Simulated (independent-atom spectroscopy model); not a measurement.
**X-ray reflectivity of BN / Al₂O₃**

Model calculation of the specular X-ray reflectivity by Parratt recursion with Névot-Croce roughness and Henke factors; no beam divergence or background; θ is the grazing angle of incidence, not 2θ. Photon energy 17479.3 eV; layers from the top.

```csv
layer,density (g/cm³),thickness (nm),roughness of its top (nm)
BN,2,2.22,0.18
Al₂O₃,3.95,substrate,0.69
```

| θ (°) | log₁₀ R |
| --- | --- |
| 0.1 | 0.00 |
| 0.15 | -0.97 |
| 0.2 | -1.90 |
| 0.25 | -2.54 |
| 0.3 | -3.13 |
| 0.35 | -3.73 |
| 0.4 | -4.39 |
| 0.45 | -4.97 |
| 0.5 | -4.92 |
| 0.55 | -4.75 |
| 0.6 | -4.67 |
| 0.65 | -4.66 |
| 0.7 | -4.70 |
| 0.75 | -4.77 |
| 0.8 | -4.87 |
| 0.85 | -4.98 |
| 0.9 | -5.10 |
| 0.95 | -5.24 |
| 1 | -5.37 |
| 1.05 | -5.50 |
| 1.1 | -5.63 |
| 1.15 | -5.75 |
| 1.2 | -5.85 |
| 1.25 | -5.95 |
| 1.3 | -6.03 |
| 1.35 | -6.11 |
| 1.4 | -6.19 |
| 1.45 | -6.27 |
| 1.5 | -6.34 |
| 1.55 | -6.42 |
| 1.6 | -6.49 |
| 1.65 | -6.56 |
| 1.7 | -6.64 |
| 1.75 | -6.71 |
| 1.8 | -6.79 |
| 1.85 | -6.86 |
| 1.9 | -6.93 |
| 1.95 | -7.00 |
| 2 | -7.07 |
| 2.05 | -7.14 |

The reflectivity stays below one half from 0.15° on. Away from its ends the grid shows 1 minimum deeper than 0.02 in log₁₀ R, and log₁₀ R is -7.1 at 2.05°.
